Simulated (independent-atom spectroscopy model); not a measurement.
# Sb₇Mo₃: photoelectron survey

Material: Sb₇Mo₃, density 8.504 g/cm³ (from a DFT-relaxed cell). Simulated without chemical shifts from Dirac-Slater cross sections, dipole angular factors and TPP-2M paths; analyser transmission is flat. The TPP-2M gap parameter is set to 0, which shortens the paths if the solid is an insulator. At this photon energy non-dipole terms are ignored and TPP-2M is extrapolated. Listed are full shells bound by more than 14 eV, with kinetic energy above 150 eV and area above 1 % of the strongest (a doublet is listed only if both partners pass the cuts on binding and kinetic energy, and then whole if its stronger partner passes 1 %); Auger lines and the 2s levels of N, O and F are left out, and shallow levels are bands in real solids.

Conditions: photon energy 9251.7 eV, 54.7° between source and analyser.

Peaks as binding energy (eV) (assignment, relative intensity): 95.6 (Sb 4p, 7.5), 153.2 (Sb 4s, 4.3), 394.0 (Mo 3p3/2, 4.3), 411.6 (Mo 3p1/2, 2.5), 506.3 (Mo 3s, 4.7), 528.2 (Sb 3d5/2, 5.9), 537.5 (Sb 3d3/2, 4.3), 766.4 (Sb 3p3/2, 24.1), 812.7 (Sb 3p1/2, 13.9), 940.0 (Sb 3s, 19.0), 2520.0 (Mo 2p3/2, 22.5), 2625.0 (Mo 2p1/2, 12.7), 2866.0 (Mo 2s, 20.3), 4132.0 (Sb 2p3/2, 100.0), 4380.0 (Sb 2p1/2, 56.4), 4698.0 (Sb 2s, 56.5).
